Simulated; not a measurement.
YAl2Si2:
```xyz
5
Lattice="4.2108 0.0000 0.0000 -2.1054 3.6466 0.0000 0.0000 0.0000 6.5615" Properties=species:S:1:pos:R:3 pbc="T T T"
Y      0.0000     0.0000     0.0000
Al     2.1054     1.2155     2.3287
Al     0.0000     2.4311     4.2329
Si     2.1054     1.2155     4.8560
Si     0.0000     2.4311     1.7056
```

Relaxed with PBE. Special points in fractions of this cell's reciprocal vectors: Γ (0.000, 0.000, 0.000); M (0.500, 0.000, 0.000); K (0.333, 0.333, 0.000); A (0.000, 0.000, 0.500); L (0.500, 0.000, 0.500); H (0.333, 0.333, 0.500).

Task: List the band energies nearest the Fermi level at these points for DFT-PBE with PAW potentials.

Result: In eV from the Fermi level; about four levels below and three above (degenerate sets whole), none deeper than 8.9 eV; points with the same levels are listed once.

```json
[
 {"k": "Γ", "below": "-2.49 -2.49 -0.69 -0.39 -0.39", "above": "0.52 0.52 0.59"},
 {"k": "M", "below": "-3.10 -3.08 -2.27 -1.30", "above": "1.97 2.02 2.83"},
 {"k": "K", "below": "-5.10 -3.01 -3.01 -2.63", "above": "1.01 2.23 2.23"},
 {"k": "A", "below": "-1.85 -1.85 -1.76 -1.76 -0.34", "above": "0.23 0.23 1.07"},
 {"k": "L", "below": "-2.86 -1.67 -1.21 -0.88", "above": "0.05 1.34 1.77"},
 {"k": "H", "below": "-4.53 -3.76 -2.15 -2.15", "above": "0.64 0.64 2.01"}
]
```

Space group P-3m1. The workflow started from a Materials Project entry (that database holds measured and hypothetical structures alike); the Crystallography Open Database files this formula in space group No. 164, but the cells were not matched. Its standing as an ambient phase is unchecked. The PBE relaxation kept the symmetry of its start; its stability against distortions is not shown here. No spin polarisation was allowed. Scalar-relativistic: spin–orbit coupling is off unless named, which matters more the heavier the elements.

Potentials: the later of the program's two PAW sets.
